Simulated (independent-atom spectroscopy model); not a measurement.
Calculated thin-foil intensities (RBEB ionisation, xraylib yields and rates) for an ideal detector. Only a fixed set of main lines is modelled (Kα, Kβ; from Sc Lℓ, Lη, Lα, Lβ1-4,6,15, Lγ1-3; from Gd Mα and Mβ, which are rough), and Siegbahn partners within 80 eV are merged at their weighted mean. Lines under 0.5 % are left out. Conditions: 200 keV beam, spectrum up to 20 keV.

**Question.** Every element of the compound shows at least one peak. Which elements are present, and in what ratio?

```
energy (keV)  relative intensity
       0.277                25.3
       0.525               100.0
       0.677                18.9
       3.954                 1.2
       4.289                 1.2
       4.465                30.0
       4.827                13.4
       4.838                30.6
       4.897                 5.3
       5.157                 4.7
       5.263                13.5
       5.276                 2.1
       5.363                 3.1
       5.531                 2.2
       5.613                 5.0
       5.804                 1.2
       6.054                 2.2
       6.335                 1.2
```

In this model the signal per atom, relative to the largest, is 0.413 for the peak at 0.277, 0.544 for the peak at 0.525, 0.616 for the peak at 0.677, 0.979 for the peak at 4.465, 1.00 for the peak at 4.838.

**Answer.** BaCeC₂O₆F. Assignments: 0.277 C Kα1,2, 0.525 O Kα1,2, 0.677 F Kα1,2, 3.954 Ba Lℓ, 4.289 Ce Lℓ, 4.465 Ba Lα1,2, 4.827 Ba Lβ1, 4.838 Ce Lα1,2, 4.897 Ba Lβ3,4, 5.157 Ba Lβ2,15, 5.263 Ce Lβ1, 5.276 Ce Lβ4, 5.363 Ce Lβ3, 5.531 Ba Lγ1, 5.613 Ce Lβ2,15, 5.804 Ba Lγ2,3, 6.054 Ce Lγ1, 6.335 Ce Lγ2,3. Intensity over signal per atom gives C 25.3/0.413 ≈ 61, O 100.0/0.544 ≈ 180, F 18.9/0.616 ≈ 31, Ba 30.0/0.979 ≈ 31, Ce 30.6/1.00 ≈ 31, in the ratio 2 : 6 : 1 : 1 : 1.
